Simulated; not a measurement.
Fe₂O₃ (corundum, R-3c) in a ferromagnetic state, not its antiferromagnetic ground state, under volume change, plane-wave PAW r²SCAN, shape and atoms relaxed at each volume.

| V (Å³/atom) | E − E(relaxed) (meV/atom) | P (GPa) | gap on the k-mesh (eV) |
|---|---|---|---|
| 9.402 | [?] | [?] | [?] |
| 9.712 | 27.5 | 14.98 | 0.10 |
| 10.022 | 6.5 | 6.91 | 0.23 |
| 10.332 | 0.0 | 0.02 | 0.35 |
| 10.642 | [?] | [?] | [?] |
| 10.952 | 22.2 | -10.89 | 0.55 |
| 11.262 | 47.4 | -15.15 | 0.64 |

Task: Fill in the missing entries.

Result: 
- 10.642, E − E(relaxed) (meV/atom): 5.8
- 10.642, P (GPa): -5.88
- 10.642, gap on the k-mesh (eV): 0.45
- 9.402, E − E(relaxed) (meV/atom): 65.3
- 9.402, P (GPa): 24.30
- 9.402, gap on the k-mesh (eV): 0.00

Task: What does a third-order Birch–Murnaghan fit give for V₀, B₀ and B′?

Result: V₀ = 10.33 Å³/atom, B₀ = 211 GPa, B′ = 4.2.

Symmetry was held in the r²SCAN relaxation. Spin order of the final state: ferromagnetic. Two collinear starts (ferromagnetic, and Fe against O) both ended in this state; no order with Fe moments opposed to each other was tried. Textbook magnetic order: antiferromagnetic, so the gaps and the fit here belong to the ferromagnetic state only. The program gave a warning on the electronic state, which may not be the lowest. No Hubbard U is applied.

Potentials: the later of the program's two PAW sets.
